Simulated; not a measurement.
From formation energies to a reaction energy: BiAsS

Level of theory: DFT PBE, scalar-relativistic, plane waves, PAW. All cells share a 420 eV cutoff and Γ-centred k meshes spaced at most about 0.3 Å⁻¹ (about 0.25 or finer for metals, 2π included). No spin polarisation.

The zero of energy is the elements' standard structures at the same level; no fitted shifts are applied.

Temperature and zero-point effects are left out. No dispersion correction is applied, so the spacing and binding between layers, chains or molecules are poorly described (Bi2S3 Pnma). Spin–orbit coupling, which can matter for Bi, is left out. The reference forms of As and S are held partly by dispersion forces, which this level lacks.

A trial structure of BiAsS (reached from: YbCuSi type (P6_3/mmc); relaxed: space group P6_3/mmc (No. 194), a = 4.629 Å, c = 7.385 Å) has a formation energy of 0.371 eV/atom. At its composition the lowest mixture among the elements and 10 reference phases computed alike (others may be missing) consists of these:

```tsv
phase	source	ΔE_f (eV/atom)
Bi (solid)	element	-0.002
As (solid)	element	-0.001
Bi2S3 (Pnma)	Materials Project	-0.362
```

The lowest database cells of Bi (-0.002) and As (-0.001) lie slightly below the reference, hence the non-zero entries.

Q: Write the balanced decomposition and find its energy per atom, per formula unit and per mole of formula units.

A: Balancing Bi, As and S gives 3 BiAsS → Bi + 3 As + Bi2S3. The left side holds 9 atoms, and the products take 1/9 (Bi), 3/9 (As) and 5/9 (Bi2S3) of them. The mixture therefore lies at 1/9 × (-0.002) + 3/9 × (-0.001) + 5/9 × (-0.362) = -0.202 eV/atom. The reaction energy is -0.202 − (0.371) = -0.573 eV/atom. Times 3 atoms that is -1.719 eV per BiAsS, and times 96.485 it is -166 kJ per mole of BiAsS. Decomposition is downhill, so the trial structure is unstable against this mixture.
